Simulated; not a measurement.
Ge3N4 in space group P6_3/m (No. 176; Ge on 6h, N on 2c, N on 6h) under volume change, the unnamed program at the PBEsol level (PAW), shape and atoms relaxed at each volume.

```
V (Å³/atom)  E − E(relaxed) (meV/atom)  P (GPa)  gap on the k-mesh (eV)
-----------  -------------------------  -------  ----------------------
11.273                            68.2    21.12                    3.04
11.644                            28.8    13.04                    2.73
12.016                             6.8     6.05                    2.41
12.388                             0.0     0.00                    2.08
12.759                             6.2    -5.20                    1.76
13.131                            23.5    -9.65                    1.44
13.503                            50.4   -13.45                    1.14
```

Task: What does a third-order Birch–Murnaghan fit give for V₀, B₀ and B′?

Result: V₀ = 12.39 Å³/atom, B₀ = 186 GPa, B′ = 4.0.

Task: How does the gap respond to pressure near equilibrium?

Result: dE_g/d ln V ≈ -10.6 eV, so dE_g/dP = −(dE_g/d ln V)/B₀ ≈ 57 meV/GPa (for the gap sampled on this mesh).

Symmetry was held in the PBEsol relaxation. Scalar-relativistic: spin–orbit coupling is off unless named, which matters more the heavier the elements.

Potentials: the earlier of the program's two PAW sets. The files were generated under PBE; for other functionals the program regenerates the frozen cores, and for LDA and PBEsol the local potential too.
